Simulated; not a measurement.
Phonons of Ge (diamond) at Γ, L = (0.5, 0.0, 0.0), X = (0.5, 0.5, 0.0).

Ge (diamond)

```
CELL_PARAMETERS angstrom
      0.00000     2.81098     2.81098
      2.81098     0.00000     2.81098
      2.81098     2.81098     0.00000
ATOMIC_POSITIONS crystal
  Ge 0.00000 0.00000 0.00000
  Ge 0.25000 0.25000 0.25000
```

All values below come from LDA (plane waves to 420 eV, PAW, scalar-relativistic). Harmonic phonons by density-functional perturbation theory on a 10×10×10 k mesh, in cm⁻¹ and rounded to 5; i marks imaginary ones, q is in fractions of the reciprocal vectors of the cell shown, and the three acoustic modes at Γ are left out. Ge was relaxed with its symmetry unable to fall. The relaxation of Ge began in C2/m and ended in this group.

```json
[
 {"q": "Γ", "wavenumbers (cm⁻¹)": "290 (×3)"},
 {"q": "L = (0.5, 0.0, 0.0)", "wavenumbers (cm⁻¹)": "60 (×2), 215, 235, 280 (×2)"},
 {"q": "X = (0.5, 0.5, 0.0)", "wavenumbers (cm⁻¹)": "75 (×2), 235 (×2), 265 (×2)"}
]
```

The structure shows no imaginary mode at these points (lowest 60 cm⁻¹ at L = (0.5, 0.0, 0.0)); other wave vectors were not tested.

Highest mode: 290 cm⁻¹ at Γ.
